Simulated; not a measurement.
# TiPd: stiffness from a series of strains

```yaml
crystal:
  lattice:
    - [3.18000, 0.00000, 0.00000]
    - [0.00000, 3.18000, 0.00000]
    - [0.00000, 0.00000, 3.18000]
  atoms:
    - { symbol: Ti, position: [0.50000, 0.50000, 0.50000] }
    - { symbol: Pd, position: [0.00000, 0.00000, 0.00000] }
```

Atom numbers follow the list: Ti1, Pd2.

The cell comes from COD entry 1523469, which wasn't checked; take it as a given geometry.

Spin polarisation is left out, and whether a magnetic state lies lower isn't shown here.

These are results of DFT, PBEsol, all-electron LAPW, scalar-relativistic, not measurements.

The runs use a Γ-centred 13×13×13 k mesh, Fermi–Dirac smearing of 0.08 eV, basis error target 0.5 meV/atom, no spin polarisation.

The strain is applied along the Cartesian axes of the cell as listed (the other components stay zero). Fractional coordinates are held (clamped ions).

σ is the change of stress from the unstrained cell, whose pressure is -6.85 GPa (positive in compression); in σ tension is positive, so slopes are stress–strain coefficients at that pressure. In a metal the k mesh adds noise.

Only quantities that a quadratic follows smoothly over the whole series are listed; rougher ones are left out.

| εxx = εyy | σzz (GPa) | σxx (GPa) |
| --- | --- | --- |
| -0.0200 | -6.60 | -5.86 |
| 0.0000 | 0.00 | 0.00 |
| 0.0100 | 2.82 | 2.53 |
| 0.0200 | 5.36 | 4.81 |

(1) Fit the series and read off the stiffness at zero strain.

(2) One run, at εxx = εyy = -0.0100, is withheld. Predict its row.

Answers

(1) Least-squares fits y = p0 + p1 x + p2 x² to the rows give σzz (GPa): p1 = 299, p2 = -1500; σxx (GPa): p1 = 267, p2 = -1300. So 2 C12 = 299 GPa and C11 + C12 = 267 GPa.

(2) The fits give -3.15, -2.80; the run gave -3.13, -2.80.

Time and hardware: 5 timed runs behind this (inputs of 2 atoms) took 18 to 50 s of wall time each (median 46 s), on one thread of Intel Xeon 6975P-C (Granite Rapids) or Intel Xeon Platinum 8488C (Sapphire Rapids). Launch command: `dft run input.yaml --threads 1 --pin off --max-ram 3072MiB --backend cpu --events-out ev --progress --plain --runs-dir out`. The hosts were shared, and the program was a development build.
